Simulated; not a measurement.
InP:
```cif
data_In3P3
_chemical_formula_sum 'In3 P3'
_space_group_name_H-M_alt 'P6422'
_space_group_IT_number 181
_space_group_name_Hall 'P 64 2 (0 0 2)'
_cell_length_a 4.13822
_cell_length_b 4.13822
_cell_length_c 9.35104
_cell_angle_alpha 90.000
_cell_angle_beta 90.000
_cell_angle_gamma 120.000
loop_
_atom_site_label
_atom_site_type_symbol
_atom_site_symmetry_multiplicity
_atom_site_Wyckoff_symbol
_atom_site_fract_x
_atom_site_fract_y
_atom_site_fract_z
_atom_site_occupancy
In1 In 3 c 0.50000 0.00000 0.00000 1
P1 P 3 d 0.50000 0.00000 0.50000 1
```

Relaxed at zero pressure with plane-wave PAW r²SCAN.

Question: The volume is raised by 3 % and shape and atoms relax at that volume. What pressure results, and how do the axes share the change?

Answer: -2.0 GPa; a 1.1 %, b 1.1 %, c 0.8 %; the energy rises by 5 meV/atom.

Question: The gap sampled on the k-mesh is 0.42 eV before. And after?

Answer: 0.21 eV.

Question: Give the new structure.

Answer: 
Space group P6₄22 (No. 181); a = 4.183 Å, b = 4.183 Å, c = 9.426 Å, α = 90.00°, β = 90.00°, γ = 120.00°

| atom | site | symmetry | x | y | z |
|---|---|---|---|---|---|
| In | 3c | 222 | 0.5000 | 0.0000 | 0.0000 |
| P | 3d | 222 | 0.5000 | 0.0000 | 0.5000 |

The phase is kept; no other phase was compared at this pressure.

Space group P6_422. The start of the workflow was typed in or built on a structure type; neither database checked (COD, Materials Project) lists it. It is not the phase usual at ambient conditions (space group No. 216). Symmetry was held in the r²SCAN relaxation; its stability against distortions is not shown here. Spin–orbit coupling is left out wherever it is not named.

Potentials: the later of the program's two PAW sets.
